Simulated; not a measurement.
BN (P6_3/mmc), relaxed with r²SCAN+D4 (plane waves, PAW): a = 2.499 Å, b = 2.499 Å, c = 6.601 Å, α = 90.00°, β = 90.00°, γ = 120.00°.

```
Property                              Value
------------------------------------  -----
gap (eV)                               4.79
ΔH_f (eV/atom)                        -1.38
B₀ by P(V) fit (GPa)                   31.5
ε∞                                     3.83
ε0                                     5.18
highest Γ mode, no LO–TO term (cm⁻¹)   1374
electron conductivity mass (mₑ)        0.63
```

Question: The same phase is relaxed and computed with PBE+D3(BJ) in the same code. What are the cell and these values now?

Answer: a = 2.5064 Å, b = 2.5064 Å, c = 6.6171 Å, α = 90.00°, β = 90.00°, γ = 120.00°.

- gap (eV) = 4.23
- ΔH_f (eV/atom) = -1.25
- B₀ by P(V) fit (GPa) = 27.7
- ε∞ = 4.08
- ε0 = 5.43
- highest Γ mode, no LO–TO term (cm⁻¹) = 1354
- electron conductivity mass (mₑ) = 0.65

All cells were relaxed under the symmetry of their starts (and spin orders); stability against distortions was not tested throughout.

Potentials: the later of the program's two PAW sets.

The program is a plane-wave DFT code.

Formation energies count from the lowest solids of the elements computed at the same level, not from gases.
